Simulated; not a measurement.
Formation energies at 0 K from DFT-PBEsol with PAW potentials, against the elements in the same set-up, with no fitted corrections:

| phase | ΔH_f (eV/atom) |
|---|---|
| FeSi2, Cmce (Fe on 8f, Fe on 8d, Si on 16g, Si on 16g) | -0.564 |
| Fe2Si, P4/mmm (Fe on 2g, Fe on 1b, Fe on 1c, Si on 2h) | -0.417 |
| Fe3Si, P4/mmm (Fe on 2h, Fe on 1a, Si on 1b) | -0.305 |
| FeSi, P2_13 (Fe on 4a, Si on 4a) | -0.643 |

Q: Is FeSi, P2_13 (Fe on 4a, Si on 4a) stable against these phases and the elements?

A: The lowest competing mixture is 0.50 Fe2Si + 0.50 FeSi2 (fractions of atoms) at -0.490 eV/atom, so it lies 153 meV/atom below it and is stable within this set. The full set behind this holds at least three quarters of the ordered compounds of these elements in the selection from the Crystallography Open Database that was checked; others could change the result.

Spin orders computed, not proven ground states: Fe2Si, P4/mmm (Fe on 2g, Fe on 1b, Fe on 1c, Si on 2h) antiferromagnetic; Fe3Si, P4/mmm (Fe on 2h, Fe on 1a, Si on 1b) antiferromagnetic. Standing as an ambient phase not checked: FeSi2, Cmce (Fe on 8f, Fe on 8d, Si on 16g, Si on 16g); Fe2Si, P4/mmm (Fe on 2g, Fe on 1b, Fe on 1c, Si on 2h); Fe3Si, P4/mmm (Fe on 2h, Fe on 1a, Si on 1b). Began spin-polarised and lost the moments: FeSi, P2_13 (Fe on 4a, Si on 4a). All cells were relaxed under the symmetry of their starts (and spin orders); stability against distortions was not tested throughout. Cells of antiferromagnets are given as chemical subcells. Rows with no word on spin ran without spin polarisation.

Potentials: the later of the program's two PAW sets.

Formation energies count from the lowest solids of the elements computed at the same level, not from gases.
